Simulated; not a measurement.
Given:

TePb (rock salt, Fm-3m), a = b = c = 6.569 Å, α = β = γ = 90.00°; the cell used has 2 atoms.

This is the PBE-relaxed structure.

Task: All from plane-wave PAW PBE, unless another level is named. Estimate the formation energy from the elements (no fitted shifts).

Result: -405 meV/atom.

Task: Give the HSE06 gap on the PBE cell.

Result: 1.23 eV.

Task: Next, the hole effective mass?

Result: 0.092, 0.092, 0.52 mₑ (principal values).

Task: And the band gap?

Result: 0.83 eV (direct).

Task: Predict the valence-band maximum.

Result: at L.

The cell was relaxed with PBE under the symmetry of its start. The references are the lowest solids computed at this level, not always the standard phases. Scalar-relativistic: spin–orbit coupling is off unless named, which matters more the heavier the elements.

Potentials: the later of the program's two PAW sets.
